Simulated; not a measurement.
Input:

Input:
```yaml
crystal:
  lattice:
    - [3.4600688994, 0.0, 0.0]
    - [-1.7300344497, 2.9965075658, 0.0]
    - [0.0, 0.0, 5.5139531546]
  atoms:
    - { symbol: Tl, position: [0.3333333333, 0.6666666667, 0.75] }
    - { symbol: Tl, position: [0.6666666667, 0.3333333333, 0.25] }
kpoints:
  mp_grid: { grid: [14, 14, 8] }
  band_path:
    path:
      - [[0.0, 0.0, 0.0], [0.5, 0.0, 0.0], [0.3333333333, 0.3333333333, 0.0], [0.0, 0.0, 0.0], [0.0, 0.0, 0.5], [0.5, 0.0, 0.5], [0.3333333333, 0.3333333333, 0.5], [0.0, 0.0, 0.5]]  # Γ-M-K-Γ-A-L-H-A
      - [[0.5, 0.0, 0.5], [0.5, 0.0, 0.0]]  # L-M
      - [[0.3333333333, 0.3333333333, 0.5], [0.3333333333, 0.3333333333, 0.0]]  # H-K
    npoints: 12
basis: { xc_grid: 2 }
hamiltonian:
  xc: pbesol
  pseudopotentials: { kind: paw }
scf:
  n_extra_bands: 8
  convergence: { dr2_threshold: 0.0000000001 }
  occupations: { method: gaussian, width: 0.1 }
checkpoint: { write: metal.run }
output:
  forces: true
  stress: true
  eigenvalues: true
  cutoff_correction: 700 eV
  dos:
    e_range: [-15.0, 12.0]
    de: 0.05
    nscf_kmesh: { grid: [21, 21, 11] }
    projected: { site_lists: { cell: [Tl] } }
```

Output (shortened):

```
Pseudopotential: Tl, paw, valence charge 13
Functional definition: PBEsol
Crystal: 2 atoms, lattice volume = 57.169 Å³
Basis set: ecut = 420 eV, 1105 PW (Γ), exchange–correlation on 48×48×80 points (8 copies of the dense FFT grid, shifted against one another)
Bands: 21, of which v1, the nominal top of the filled ones, is band 13 counted from 1 (12 counted from 0)
Symmetry: 24 space group operations
Space group: P63/mmc (ITA 194), of the structure as read, at distance tolerance 3.9e-5 Å
k-points: 120 of 1568
SCF iter   1: F=—  HF=-22591.352154 eV  |F-HF|=—  |Δ(HF+E_count)|=         —  Δρ=2.51e-3  dr2=4.15e-3  ethr=1.77e-3  ⟨swp⟩=5.7  Hψ=12666  notcnv=0  defer=77
preconditioner: auto → Kerker (q_TF=auto, 2.393 Å⁻¹)
SCF iter   2: F=—  HF=-22591.348850 eV  |F-HF|=—  |Δ(HF+E_count)|=   3.30e-3  Δρ=1.09e-3  dr2=9.55e-4  ethr=1.60e-5  ⟨swp⟩=2.7  Hψ=5087  notcnv=0  defer=101
SCF iter   3: F=—  HF=-22591.348494 eV  |F-HF|=—  |Δ(HF+E_count)|=   3.56e-4  Δρ=2.78e-4  dr2=4.81e-5  ethr=3.67e-6  ⟨swp⟩=2.0  Hψ=3540  notcnv=0  defer=101
SCF iter   4: F=—  HF=-22591.348491 eV  |F-HF|=—  |Δ(HF+E_count)|=   3.53e-6  Δρ=6.35e-5  dr2=2.05e-6  ethr=1.85e-7  ⟨swp⟩=2.0  Hψ=3847  notcnv=0  defer=101
SCF iter   5: F=—  HF=-22591.348492 eV  |F-HF|=—  |Δ(HF+E_count)|=   1.01e-6  Δρ=1.35e-5  dr2=4.66e-8  ethr=7.89e-9  ⟨swp⟩=1.7  Hψ=2531  notcnv=0  defer=101
SCF iter   6: F=—  HF=-22591.348492 eV  |F-HF|=—  |Δ(HF+E_count)|=   2.39e-8  Δρ=2.65e-6  dr2=3.98e-9  ethr=1.79e-10  ⟨swp⟩=2.1  Hψ=3864  notcnv=0  defer=101
SCF iter   7: F=—  HF=-22591.348492 eV  |F-HF|=—  |Δ(HF+E_count)|=   1.14e-9  Δρ=5.99e-7  dr2=2.66e-10  ethr=1.53e-11  ⟨swp⟩=2.5  Hψ=3805  notcnv=0  defer=101
SCF iter   8: F=-22591.348492 eV  HF=-22591.348492 eV  |F-HF|=7.28e-12  |Δ(HF+E_count)|=  1.82e-11  Δρ=1.14e-7  dr2=8.42e-12  ethr=1.00e-12  ⟨swp⟩=8.5  Hψ=11858  notcnv=0
SCF 1 converged in 8 iterations: F = -22591.348492 eV  dr2 = 8.42e-12
NSCF: frozen V_eff on 111 k-points
NSCF: frozen V_eff on 288 k-points
SCF converged after 8 iterations
Free energy (F): -22591.348492 eV
Harris-Foulkes:  -22591.348492 eV  (|F-HF|=7.28e-12)
Internal energy: -22591.342992 eV  (E = F + TS)
E sigma→0 (E₀):  -22591.345742 eV
Entropy (-TS):   -0.005500 eV (-2.750 meV/atom)
Estimated correction to a cutoff of 700 eV: -0.002498 eV
Fermi energy:    10.266830 eV
--- Per-component energies (eV) ---
  E_band       = 12.509009
  E_kinetic    = 667.233885
  E_local      = -1750.419355  (includes V_loc(G=0)·N_el)
  E_nonlocal   = 638.271298
  E_hartree    = 644.586014
  E_xc         = -457.820366
  E_vxc        = -284.743791  (∫ρ·V_xc dr)
  E_paw        = -20034.778741  (= ΣΔE_a)
  E_vpaw       = -547.005120  (= ΣTr[D̂ρ^β])
  E_aug_tail   = 0.000068  (compensation charges beyond the density's cutoff)
  E_ewald      = -2298.492325
  E_core_change = 0.076530  (= ΣΔE_core)
  E_smearing   = -0.005500  (= −TS)
  E_closure    = 0.000000  (closes the sum)
  Σ components = -22591.348492   (vs F -22591.348492, Δ=0.00e0)
  [band-id]    e_kinetic+e_local+e_nonlocal+2·e_hartree+e_vxc+e_vpaw+e_augmentation_tail = 12.509015   (vs E_band 12.509009, Δ=5.70e-6)
--- Forces (eV/Å), atoms counted from 1 ---
  atom   1  Tl     0.00000000     0.00000000     0.00000000
  atom   2  Tl     0.00000000     0.00000000     0.00000000
  max |Σ_I F_I| component: 9.25e-18 eV/Å
--- Stress (GPa, compression-positive) ---
        0.000191       0.000000       0.000000
        0.000000       0.000191       0.000000
        0.000000       0.000000      -0.000825
  P = ⅓ Tr σ = -0.0001 GPa (-0.001 kbar)
--- Band table (eV; the first three rows and the last of 120) ---
  k-point 0: bands = ["-1.5276", "-1.2902", "-1.2706", "-1.2706", "-1.2159", "-1.2159", "-1.1593", "-1.1593", "-0.8146", "-0.8146", "0.1661", "5.1544", "7.3670", "18.1597", "18.1597", "20.2498", "20.2498", "20.4529", "20.9807", "21.2174", "23.1572"]
  k-point 1: bands = ["-1.5161", "-1.2929", "-1.2883", "-1.2883", "-1.2254", "-1.2254", "-1.1263", "-1.1263", "-0.8201", "-0.8201", "0.2518", "4.4865", "8.2055", "18.2289", "18.2289", "20.0490", "20.1680", "20.1680", "20.4740", "20.9571", "23.0881"]
  k-point 2: bands = ["-1.4836", "-1.3104", "-1.3104", "-1.3065", "-1.2500", "-1.2500", "-1.0607", "-1.0607", "-0.8386", "-0.8386", "0.5157", "3.4209", "9.7815", "17.9490", "18.4313", "18.4313", "19.9287", "19.9287", "20.5039", "20.8885", "22.9729"]
  k-point 119: bands = ["-1.4553", "-1.4553", "-1.2273", "-1.2273", "-1.1285", "-1.1285", "-1.0257", "-1.0257", "-0.8014", "-0.8014", "6.0837", "6.0837", "9.1397", "9.1397", "10.7112", "10.7112", "17.8312", "17.8312", "21.1245", "21.1245", "22.0343"]
```

Cost: very roughly 20 core-seconds on shared cores.

Space group P6_3/mmc (hcp (Mg type)). The cell was relaxed with PBEsol under the symmetry of its start. Scalar-relativistic: spin–orbit coupling is off unless named, which matters more the heavier the elements.

Potentials: the later of the program's two PAW sets.

The program is a plane-wave DFT code.
